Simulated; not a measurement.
One crystal and one scan (scan of one atom of the cell) at two levels, PBE (plane waves to 420 eV, PAW, scalar-relativistic) and r2SCAN (plane waves to 500 eV, PAW, scalar-relativistic), each from its own relaxed cell and on its own mesh.

The crystal is TaC (rock salt); one Ta atom of a 4-atom cell moves by s towards the nearest neighbour, with its periodic images.

E stands for the smeared free energy. Spin-orbit coupling is left out, though Ta is heavy. TaC is run without spin polarisation. TaC was relaxed with its symmetry unable to fall. With partly filled bands, energies and forces of such displacements shift with the k mesh and the smearing. Both scans cover s from -0.220 to 0.220 Å.

```
quantity                                                          run 1  run 2
----------------------------------------------------------------  -----  -----
Lattice constant a (Å)                                            4.476  4.462
Energy at s = 0.220 Å (meV/cell)                                    277    271
Force along the line at s = -0.220 Å (eV/Å)                       3.011  2.998
Force constant k = d²E/ds² at s = 0 (finite differences) (eV/Å²)   9.25   8.66
```

Question: Which run is which level?

Answer: Run 1 is PBE, run 2 is r2SCAN. PBE gives the higher value for: lattice constant a; energy at s = 0.220 Å; force constant k = d²E/ds² at s = 0. They agree on: force along the line at s = -0.220 Å (within 1.5 %). Both give the same symmetry of the curve: even: the same for both signs. Neither level is exact: the differences show how much the result hangs on the functional.

(For displaced atoms, the force is minus the slope of the energy, and its curvature is a force constant, which sets phonon frequencies.)
